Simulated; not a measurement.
Consider the following.

NiN2:
```yaml
crystal:
  lattice:
    - [4.51686, 0.00000, 0.00000]
    - [0.00000, 4.51686, 0.00000]
    - [0.00000, 0.00000, 2.59776]
  atoms:
    - { symbol: Ni, position: [0.50000, 0.50000, 0.00000] }
    - { symbol: Ni, position: [0.00000, 0.00000, 0.00000] }
    - { symbol: N, position: [0.90672, 0.40672, 0.50000] }
    - { symbol: N, position: [0.09328, 0.59328, 0.50000] }
    - { symbol: N, position: [0.59328, 0.90672, 0.50000] }
    - { symbol: N, position: [0.40672, 0.09328, 0.50000] }
```
The run is spin-polarised; the two Ni spins are parallel, with small moments (about 0.25 μB each), and N carries almost none.

This is the PBE-relaxed structure.

Q: All from DFT-PBE with PAW potentials, unless another level is named. Predict the electronic character.

A: metallic (no gap).

Q: And the formation energy from the elements (no fitted shifts)?

A: 0.73 eV/atom.

Q: Give the density of states at the Fermi level.

A: 0.62 states/eV per atom (mean over ±0.08 eV).

Space group P4/mbm. The start of the workflow was typed in or built on a structure type; neither database checked (COD, Materials Project) lists it. Whether it is the stable phase at ambient conditions was not checked. Symmetry was held in the PBE relaxation; whether a distortion lowers the energy is not shown. The final state is ferromagnetic, the only order run, not a proven ground state. The volume moved by 33 % from the start of the relaxation. Its formation energy is positive at this level, so the cell may be metastable or incomplete. No Hubbard U is applied. The references are the lowest solids computed at this level, not always the standard phases (solids in place of the gases).

Potentials: the earlier of the program's two PAW sets.
